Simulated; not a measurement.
The start is a generated cell, Si placed in the lonsdaleite structure type. The cell and all atomic positions are relaxed at zero pressure with PBEsol (plane waves to 420 eV, PAW, scalar-relativistic). First-step values are on the input's coarse k-mesh.

Input (later rounds restart from its end on a renewed k-mesh):
Input:
```yaml
crystal:
  lattice:
    - [3.633373, 0, 0]
    - [-1.8166865, 3.1465933, 0]
    - [0, 0, 6.059968]
  atoms:
    - { symbol: Si, position: [0.33333333, 0.66666667, 0.05995] }
    - { symbol: Si, position: [0.66666667, 0.33333333, 0.55995] }
    - { symbol: Si, position: [0.66666667, 0.33333333, 0.94005] }
    - { symbol: Si, position: [0.33333333, 0.66666667, 0.44005] }
basis: { ecutwfc: 420, ecutrho_ratio: 4, xc_grid: 2, fft_grid_basis: typed }
kpoints: { mp_grid: { grid: [7, 7, 4] } }
hamiltonian:
  xc: pbesol
  dispersion: none
  pseudopotentials: { paw: { folder: ./paw }, kind: paw }
scf: { occupations: { method: fermi_dirac, width: 0.05 } }
relax: { f_tol: 0.01, max_steps: 100, cell: { stress_tol: 0.02 } }
output: { forces: true, stress: true }
```

Problem. What pressure does the first self-consistent step give?

Solution. +18.7 GPa (positive: the cell is compressed).

Problem. Which atoms feel the largest initial force, and how large is it?

Solution. 0.82 eV/Å, on Si1, Si2, Si3, Si4 (atoms numbered as listed).

Problem. How do the shortest distances between atoms change?

Solution. The closest pairs of elements (up to four, under 3.6 Å), start → end: Si–Si 2.22 → 2.35 Å.

Problem. Is the relaxed structure metallic? Give its gap.

Solution. 0.30 eV, indirect (valence top at Γ, conduction bottom at k = (0, -0.5, 0)) (no spin-orbit coupling).

Problem. Write out the relaxed structure.

Solution. 
```cif
data_Si4
_chemical_formula_sum 'Si4'
_space_group_name_H-M_alt 'P63/mmc'
_space_group_IT_number 194
_space_group_name_Hall '-P 6c 2c'
_cell_length_a 3.82472
_cell_length_b 3.82472
_cell_length_c 6.32439
_cell_angle_alpha 90.000
_cell_angle_beta 90.000
_cell_angle_gamma 120.000
loop_
_atom_site_label
_atom_site_type_symbol
_atom_site_symmetry_multiplicity
_atom_site_Wyckoff_symbol
_atom_site_fract_x
_atom_site_fract_y
_atom_site_fract_z
_atom_site_occupancy
Si1 Si 4 f 0.33333 0.66667 0.06302 1
```

The space group stays P6₃/mmc (No. 194) (the run could not lower it); the end is AFLOW prototype A_hP4_194_f (as in C), with 4 atoms in the primitive cell. Final values are on a 10×10×5 k-mesh of the relaxed cell. No spin polarisation in the result.

The run could not lose the symmetry of its start, so the end can be a saddle point.

The relaxed structure is hexagonal diamond (lonsdaleite-type) silicon, a known metastable form. The stable form at ambient conditions is cubic diamond silicon, space group No. 227.
